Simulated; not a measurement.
# What DFT gives for ZrOs

```xyz
2
Lattice="3.1174 0.0000 0.0000 0.0000 3.1174 0.0000 0.0000 0.0000 3.1174" Properties=species:S:1:pos:R:3 pbc="T T T"
Os    1.5587    1.5587    1.5587
Zr    0.0000    0.0000    0.0000
```

The numbers come from plane-wave PAW DFT: r2SCAN, no spin polarisation, 500 eV, 11×11×11 Γ-centred k points, fermi-dirac occupations (width 0.114 eV). Nothing was relaxed.

Forces: The forces vanish by the symmetry of the sites.
Electronic structure: It is a metal, with about 0.43 states/eV a cell as the mean within 0.25 eV of the Fermi level, mostly Zr d (40 %) and Os d (39 %).
Contacts: Os–Zr at 2.70 Å: least valence density 0.38 e/Å³ and ELF 0.22 there. Os–Os at 3.12 Å: least valence density 0.32 e/Å³ and ELF 0.50 there. Zr–Zr at 3.12 Å: least valence density 0.20 e/Å³ and ELF 0.16 there. Both are smooth PAW fields, read partly inside the augmentation spheres.
Charges: Bader charges in e: Zr +1.56, Os -1.56. In the mean Zr gives up most and Os takes most.
Stress: The pressure is 42.9 GPa (compression positive), so with the atoms held at these fractions the cell would first expand.
Formation energy: -0.35 eV an atom against the elements' usual phases (free molecules for gases, crystals otherwise, with no correction for O₂ or N₂), so it is bound against them; other compounds may still compete. Relaxing would lower it.

Origin: a known structure type with other elements, at an estimated volume, so it need not be a known compound. Caveats: atoms or cell far from equilibrium.

The run behind this (2 atoms in its input) took 20 s of wall time on one thread (processor not recorded). The program was a development build.
